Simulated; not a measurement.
# Relaxation of ThNF, step by step

Method: PBEsol, scalar-relativistic; no spin polarisation; PAW, 420 eV, 6×6×6 k-mesh, Gaussian smearing of 0.05 eV; PAW files: the program's generated set soft_2.

The chain of runs began from a structure of the Materials Project database, expanded in volume; all values here are this work's own. Such entries can be computed or ordered models and not known phases.

```yaml
crystal:
  lattice:
    - [2.0647316133, 1.1920733527, 6.9706009747]
    - [-2.0647316133, 1.1920733527, 6.9706009747]
    - [0.0, -2.3841467054, 6.9706009747]
  atoms:
    - { symbol: F, position: [0.13195481, 0.13195481, 0.13195481] }
    - { symbol: F, position: [0.86804519, 0.86804519, 0.86804519] }
    - { symbol: "N", position: [0.62213807, 0.62213807, 0.62213807] }
    - { symbol: "N", position: [0.37786193, 0.37786193, 0.37786193] }
    - { symbol: Th, position: [0.73884446, 0.73884446, 0.73884446] }
    - { symbol: Th, position: [0.26115554, 0.26115554, 0.26115554] }
basis:
  ecutwfc: 420
  ecutrho_ratio: 4
kpoints:
  mp_grid: { grid: [6, 6, 6] }
hamiltonian:
  xc: pbesol
scf:
  occupations: { method: gaussian, width: 0.05 }
output:
  forces: true
  stress: true
  eigenvalues: true
relax:
  f_tol: 0.04
  max_steps: 40
  cell: { stress_tol: 0.4, fix: [volume] }
```

Launched as:
```sh
dft run input.yaml --threads 8 --pin off --max-ram 12288MiB --backend cpu --events-out ev --progress --plain --runs-dir out
```

Positions (Å) and forces (eV/Å) at the first step:

```xyz
6
Lattice="2.065 1.192 6.971 -2.065 1.192 6.971 0.000 -2.384 6.971" Properties=species:S:1:pos:R:3:forces:R:3 pbc="T T T"
F     0.000    0.000    2.759    0.000    0.000   -0.092
F     0.000    0.000   18.152    0.000    0.000    0.092
N     0.000    0.000   13.010    0.000    0.000    0.161
N     0.000    0.000    7.902    0.000    0.000   -0.161
Th    0.000    0.000   15.451    0.000    0.000   -1.000
Th    0.000    0.000    5.461    0.000    0.000    1.000
```

Task: Where does the relaxation end?

Result: After 10 further evaluations the energy is 34.6 meV/atom lower and the largest force component 0.039 eV/Å; space group R-3m. The volume was held, and the pressure there is -5.0 GPa, so this isn't the equilibrium cell.
```xyz
6
Lattice="1.994 1.151 7.473 -1.994 1.151 7.473 0.000 -2.303 7.473" Properties=species:S:1:pos:R:3 pbc="T T T"
F     0.000    0.000    2.648
F     0.000    0.000   19.769
N     0.000    0.000   14.078
N     0.000    0.000    8.340
Th    0.000    0.000   16.403
Th    0.000    0.000    6.015
```

The course:

```
step  E − E(end) (meV/atom)  largest force component (eV/Å)  P (GPa)  a (Å)  b (Å)  c (Å)  accepted
   1                  34.64                           1.000   -14.83  7.367  7.367  7.367       yes
   2                 119.36                           4.063    -6.80  7.466  7.466  7.466        no
   3                  20.80                           0.366   -13.05  7.422  7.422  7.422       yes
   4                  10.54                           0.301   -10.29  7.520  7.520  7.520       yes
   5                   3.63                           0.184    -5.65  7.714  7.714  7.714       yes
   6                   2.72                           0.049    -6.73  7.726  7.726  7.726       yes
   7                   2.64                           0.030    -6.41  7.742  7.742  7.742       yes
   8                   0.52                           0.035    -6.24  7.742  7.742  7.742       yes
   9                   0.13                           0.083    -5.22  7.807  7.807  7.807       yes
  10                   0.08                           0.039    -4.97  7.819  7.819  7.819       yes
  11                   0.00                           0.039    -4.97  7.819  7.819  7.819       yes
```

Late in the path the plane-wave basis is renewed for the changed cell, which shifts energy and pressure at the same geometry (Pulay error), so rows before the renewal hold an offset.

Step 5 in full:

```xyz
6
Lattice="2.010 1.160 7.357 -2.010 1.160 7.357 0.000 -2.321 7.357" Properties=species:S:1:pos:R:3:forces:R:3 pbc="T T T"
F     0.000    0.000    2.611    0.000    0.000    0.050
F     0.000    0.000   19.459    0.000    0.000   -0.050
N     0.000    0.000   13.860    0.000    0.000   -0.095
N     0.000    0.000    8.210    0.000    0.000    0.095
Th    0.000    0.000   16.151    0.000    0.000    0.184
Th    0.000    0.000    5.918    0.000    0.000   -0.184
```

Cost: 12 s on 8 threads of Arm Neoverse V2, on a shared host, peak memory 0.58 GiB.

 Scalar-relativistic only: spin–orbit splittings of the heavy atoms' levels are missing.
